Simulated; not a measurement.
N2 on a (111) slab of Ag (Fm-3m (No. 225)), 3 planes, outer planes Ag (top) and Ag (bottom), 1 a cell of 28.7 Å², relaxed and still whole (its atoms last):

```
Ag N
1.0
     5.76066    0.00000    0.00000
    -2.88033    4.98888    0.00000
     0.00000    0.00000   23.71076
Ag N
12 2
Direct
  0.33333 0.16667 0.33740
  0.33333 0.66667 0.33740
  0.83333 0.16667 0.33740
  0.83333 0.66667 0.33740
  0.66679 0.33306 0.43708
  0.66679 0.83325 0.43717
  0.16667 0.33311 0.43718
  0.16674 0.83317 0.43721
  0.99989 0.49959 0.53687
  0.00013 0.99962 0.53709
  0.50038 0.49961 0.53667
  0.50010 0.99970 0.53695
  0.38580 0.63763 0.69579
  0.19032 0.47561 0.68072
```

Computed with an electronic-structure code, DFT PBE+D3(BJ), scalar-relativistic, plane waves, PAW. Plane waves to 420 eV, a k mesh through Γ of 4×4×1 on the computed 14-atom cell and Gaussian smearing (0.10 eV); no spin polarisation. The cell repeats along c with a dipole correction in the vacuum.

It binds with 0.12 eV a molecule against the clean slab and the free molecule (no zero-point or thermal terms); its shortest contact is N–Ag 3.61 Å. Take first-order desorption with no barrier to adsorption, no reaction on the face and an assumed prefactor of 10^13 s⁻¹.

Q: How long does a molecule stay at 473 K?

A: τ = ν⁻¹·exp(E/k_BT) with k_BT = 0.0408 eV: E/k_BT = 2.9, so τ ≈ 2×10^-12 s. At about one hit a site a second (10⁻⁶ mbar) the coverage is near τ × 1 s⁻¹, so a layer needs more than atmospheric pressure.

Q: Where does its peak lie in a desorption experiment heated at 1 K/s?

A: The peak obeys E/(k_B·T_p²) = (ν/β)·exp(−E/k_BT_p). Solving gives T_p ≈ 46 K (E/k_BT_p = 30.3). An error of 0.1 eV in E moves it by about 38 K, and larger molecules have larger prefactors, which lowers it.

Q: Is this physisorption or chemisorption?

A: The tightest contact, N–Ag 3.61 Å, is 1.67 times the sum of covalent radii, and deformation and lateral interaction add up to 0.00 eV; under 0.01 e cross the plane between them. This is physisorption.

Wall-clock times, where recorded: PBE+D3(BJ) cell relaxation, 3.1 s on 4 threads; PBE+D3(BJ) single point (3 runs, 2 to 14 atoms), 2.4 to 20 s each on 4 threads; PBE+D3(BJ) relaxation (4 runs, 2 to 14 atoms), 25 s to 5.8 min each on 1 to 4 threads. They ran on Arm Neoverse V1 or Intel Xeon Platinum 8259CL (Skylake/Cascade Lake), where recorded. Launch command of the longest: `dft run input.yaml --threads 4 --pin off --max-ram 10240MiB --backend cpu --events-out ev --progress --plain --runs-dir out`. This isn't a like-for-like benchmark. Some hosts were shared, so the times are rough. The program was a development build.
